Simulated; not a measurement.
## Structure search for HfMgO

Method: DFT PBE, scalar-relativistic, plane waves, PAW. Settings: cutoff 420 eV, Γ-centred meshes spaced at most about 0.3 Å⁻¹, and about 0.25 Å⁻¹ or finer for metals (2π included), Gaussian smearing. No spin polarisation.

The zero of energy is the elements' standard structures at the same level (O₂ as a molecule); no fitted shifts are applied.

These are static total energies at zero pressure. Only the structures computed here compete, so a lower one can exist. Spin–orbit coupling, which can matter for Hf, is left out.

Invented guesses were relaxed alike, and ends that match in structure were merged. ΔE counts from the first row. Coordination counts O atoms around Hf and Mg (those within 1.25 times the shortest such distance or 1.15 times the sum of covalent radii; a plus sign parts nearer from farther groups; the shortest distance is added where it is long for a bond). The ends were matched against large subsets of the Crystallography Open Database and the Materials Project, so a missing match doesn't prove that a structure is unreported.

```csv
#,reached from,type and space group,atoms,Å³/atom,coordination,ΔE (meV/atom),gap on mesh (eV),in databases
1,CaGaN type (P4/nmm),P4/nmm (No. 129),6,16.1,"Hf 5, Mg 1 from 3.1 Å",0,0.00,no match
2,random cell,P4mm (No. 99),3,15.5,"Hf 4, Mg 1",103,0.00,no match
3,HoCoC type (P4/mmm),P4/mmm (No. 123),3,14.9,"Hf 4, Mg 2",167,0.00,no match
4,GdPPt type (P-6m2),P-6m2 (No. 187),3,18.6,"Hf 6 from 3.6 Å, Mg 3",694,0.00,no match
5,KHS type (R3m),R3m (No. 160),3,19.1,"Hf 1, Mg 1",744,0.00,no match
6,TbMnSi type (P4/nmm),P4/nmm (No. 129),6,14.5,"Hf 4+1, Mg 4 from 2.7 Å",760,0.00,no match
```

The lowest: Space group P4/nmm (No. 129), tetragonal, a = 3.067 Å, c = 10.269 Å. Mg is surrounded by 1 O at 3.05 Å, 4 Mg at 3.07 Å, 4 Hf at 3.24 Å and 4 Mg at 3.34 Å; Hf is surrounded by 5 O at 2.26 Å, 4 Hf at 3.07 Å, 4 Mg at 3.24 Å and 4 Hf at 3.62 Å; O has 5 Hf at 2.26 Å, 4 O at 2.70 Å, 1 Mg at 3.05 Å and 4 O at 3.07 Å. Its energy over the elements is −1.49 eV/atom. Whether it is stable depends on the other phases of the system, which aren't compared here. An observed structure of this formula, if there is one, may be missing.

Space group P4/nmm:1 (No. 129). a = 3.067 Å, b = 3.067 Å, c = 10.269 Å, α = 90.00°, β = 90.00°, γ = 90.00°
| atom | site | symmetry | x | y | z |
| --- | --- | --- | --- | --- | --- |
| Mg | 2c | 4mm | 0.0000 | 0.5000 | 0.8761 |
| Hf | 2c | 4mm | 0.5000 | 0.0000 | 0.6413 |
| O | 2c | 4mm | 0.0000 | 0.5000 | 0.5786 |

The second: Space group P4mm (No. 99), tetragonal, a = 3.094 Å, c = 4.868 Å. Mg has 1 O at 2.11 Å, 1 O at 2.75 Å, 4 Hf at 3.07 Å and 4 Mg at 3.09 Å; Hf is surrounded by 4 O at 2.27 Å, 4 Mg at 3.07 Å and 4 Hf at 3.09 Å; O has 1 Mg at 2.11 Å and 4 Hf at 2.27 Å. Counting O atoms around Hf and Mg, the first has Hf 5, Mg 1 from 3.1 Å and the second has Hf 4, Mg 1. Cells relaxed within their symmetry can be saddle points. Some structure types and database cells were kept out of the candidates from the start, so a known form may be missing.
